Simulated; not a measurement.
ZrS₂:
```cif
data_S2Zr
_chemical_formula_sum 'Zr1 S2'
_space_group_name_H-M_alt 'P-3m1'
_space_group_IT_number 164
_space_group_name_Hall '-P 3 2"'
_cell_length_a 3.68550
_cell_length_b 3.68550
_cell_length_c 6.76283
_cell_angle_alpha 90.000
_cell_angle_beta 90.000
_cell_angle_gamma 120.000
loop_
_atom_site_label
_atom_site_type_symbol
_atom_site_symmetry_multiplicity
_atom_site_Wyckoff_symbol
_atom_site_fract_x
_atom_site_fract_y
_atom_site_fract_z
_atom_site_occupancy
Zr1 Zr 1 a 0.00000 0.00000 0.00000 1
S1 S 2 d 0.33333 0.66667 0.21413 1
```

Relaxed at zero pressure with DFT-PBE with PAW potentials.

### Question
The volume is raised by 9 % and shape and atoms relax at that volume. What pressure results, and how do the axes share the change?

### Answer
-0.1 GPa; a 0.1 %, b 0.1 %, c 8.9 %; the energy rises by 1 meV/atom.

### Question
The gap sampled on the k-mesh is 1.16 eV before. And after?

### Answer
1.20 eV.

### Question
Give the new structure.

### Answer

Space group P-3m1 (No. 164); a = 3.688 Å, b = 3.688 Å, c = 7.362 Å, α = 90.00°, β = 90.00°, γ = 120.00°

| atom | site | symmetry | x | y | z |
|---|---|---|---|---|---|
| Zr | 1a | -3m. | 0.0000 | 0.0000 | 0.0000 |
| S | 2d | 3m. | 0.3333 | 0.6667 | 0.1967 |

The phase is kept; no other phase was compared at this pressure.

The cell was relaxed with PBE under the symmetry of its start. The run is not spin-polarised. The volume was set 9 % above that of the cell relaxed with PBE, which is itself too large because PBE hardly binds the layers. A crystal of weakly bound layers computed without a dispersion correction: the cell and the soft elastic constants depend strongly on that. Scalar-relativistic: spin–orbit coupling is off unless named, which matters more the heavier the elements.

Potentials: the later of the program's two PAW sets.
